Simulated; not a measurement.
NbN3:
```yaml
crystal:
  lattice:
    - [4.07116, 0.00000, 0.00000]
    - [0.00000, 4.07116, 0.00000]
    - [0.00000, 0.00000, 4.07116]
  atoms:
    - { symbol: Nb, position: [0.00000, 0.00000, 0.00000] }
    - { symbol: N, position: [0.00000, 0.50000, 0.00000] }
    - { symbol: N, position: [0.50000, 0.00000, 0.00000] }
    - { symbol: N, position: [0.00000, 0.00000, 0.50000] }
```
The run is spin-polarised; directions of the spins, atom by atom: ↓ ↑ ↑ ↑.

Relaxed with PBEsol. Special points in fractions of this cell's reciprocal vectors: Γ (0.000, 0.000, 0.000); X (0.000, 0.500, 0.000); M (0.500, 0.500, 0.000); R (0.500, 0.500, 0.500).

Question: List the band energies nearest the Fermi level at these points for DFT-PBEsol with PAW potentials.

Answer: In eV from the Fermi level; about four levels below and three above (degenerate sets whole), none deeper than 8.9 eV; points with the same levels are listed once.

```json
[
 {"k": "Γ ↑", "below": "-2.12 -2.12 -2.12 -0.70 -0.70 -0.70", "above": "0.05 0.05 0.05"},
 {"k": "X ↑", "below": "-1.60 -1.60 -1.01 -0.10 -0.10", "above": "2.09 4.74 4.74"},
 {"k": "M ↑", "below": "-2.37 -2.37 -1.38 -1.38 -0.69", "above": "0.44 4.76 4.76"},
 {"k": "R ↑", "below": "-4.15 -4.15 -4.15 -4.03", "above": "0.45 0.45 0.45"},
 {"k": "Γ ↓", "below": "-0.94 -0.94 -0.94", "above": "0.98 0.98 0.98"},
 {"k": "X ↓", "below": "-1.43 -1.43 -0.43 -0.42 -0.42", "above": "0.59 1.26 1.26"},
 {"k": "M ↓", "below": "-3.66 -3.31 -1.36 -1.36", "above": "0.14 0.14 0.23"},
 {"k": "R ↓", "below": "-3.33 -3.19 -3.19 -3.19", "above": "2.31 2.31 2.31"}
]
```

Space group Pm-3m (ReO3 type). The start of the workflow was typed in or built on a structure type; neither database checked (COD, Materials Project) lists it. Its standing as an ambient phase is unchecked. Cubic symmetry was held in the PBEsol relaxation; whether a distortion lowers the energy is not shown. The final state is ferrimagnetic, chosen from 4 collinear starts compared on coarse meshes (ties went to the first, and starts can fall back to one state), not a proven ground state. Its formation energy is positive at this level, so the cell may be metastable or incomplete. No Hubbard U is applied. The spin order keeps the full cubic symmetry, and the point labels follow it. Scalar-relativistic: spin–orbit coupling is off unless named, which matters more the heavier the elements.

Potentials: the later of the program's two PAW sets.
